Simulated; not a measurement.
## From formation energies to a reaction energy: TeSe4

Theory: DFT PBE, scalar-relativistic, plane waves, PAW. All cells share a 420 eV cutoff and Γ-centred k meshes spaced at most about 0.3 Å⁻¹ (about 0.25 or finer for metals, 2π included). No spin polarisation.

The zero of energy is the elements' standard structures at the same level; no fitted shifts are applied.

All energies are static (0 K, no zero-point motion). No dispersion correction is applied, so the spacing and binding between layers, chains or molecules are poorly described (TeSe2 C2). These runs have no spin–orbit coupling, which can matter for Te. The reference forms of Se and Te are held partly by dispersion forces, which this level lacks.

A trial structure of TeSe4 (reached from: SnI4 type (P-43m); relaxed: space group P-43m (No. 215), a = 5.160 Å) has a formation energy of 0.445 eV/atom. At its composition the lowest mixture among the elements and 2 reference phases computed alike (others may be missing) consists of these:

```tsv
phase	source	ΔE_f (eV/atom)
Se (solid)	element	0.000
TeSe2 (C2)	Materials Project	-0.010
```

Question: Write the balanced decomposition and find its energy per atom, per formula unit and per mole of formula units.

Answer: Balancing Te and Se gives TeSe4 → 2 Se + TeSe2. The left side holds 5 atoms, and the products take 2/5 (Se) and 3/5 (TeSe2) of them. The mixture therefore lies at 2/5 × (0.000) + 3/5 × (-0.010) = -0.006 eV/atom. The reaction energy is -0.006 − (0.445) = -0.451 eV/atom. Times 5 atoms that is -2.255 eV per TeSe4, and times 96.485 it is -218 kJ per mole of TeSe4. Decomposition is downhill, so the trial structure is unstable against this mixture.
